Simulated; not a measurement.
Relaxing a structure of Ru

The start is a generated trial cell of Ru in the AFLOW prototype A_hP4_194_f (as in C). A full variable-cell relaxation at zero pressure is run with PBEsol (plane waves to 420 eV, PAW, scalar-relativistic). The first steps use a coarse 11×11×6 k-mesh.

Starting cell:
```yaml
crystal:
  lattice:
    - [3.34379, 0.00000, 0.00000]
    - [-1.67189, 2.89581, 0.00000]
    - [0.00000, 0.00000, 5.57698]
  atoms:
    - { symbol: Ru, position: [0.33333, 0.66667, 0.05995] }
    - { symbol: Ru, position: [0.66667, 0.33333, 0.55995] }
    - { symbol: Ru, position: [0.66667, 0.33333, 0.94005] }
    - { symbol: Ru, position: [0.33333, 0.66667, 0.44005] }
```

Q: By how much does the energy per atom fall from start to end?

A: About 2.2 eV/atom.

Q: How does the volume change?

A: +44.2 %, from 13.50 to 19.47 Å³/atom.

Q: Is the relaxed structure metallic? Give its gap.

A: Zero (metallic).

The space group stays P6₃/mmc (No. 194) (the run could not lower it); the end is AFLOW prototype A_hP4_194_f (as in C), with 4 atoms in the primitive cell. Final values are on a 15×15×7 k-mesh of the relaxed cell. The start holds a very short contact (Ru–Ru 2.04 Å). No spin polarisation in the result.

The run could not lose the symmetry of its start: the end is stationary, and may be a saddle point rather than a minimum.

The relaxed structure here is a generated cell of Ru: the first start was made by placing the elements on the sites of a structure type, and the end was not matched to a known phase here, so it may be hypothetical. A known form of Ru has the same space group but another cell.
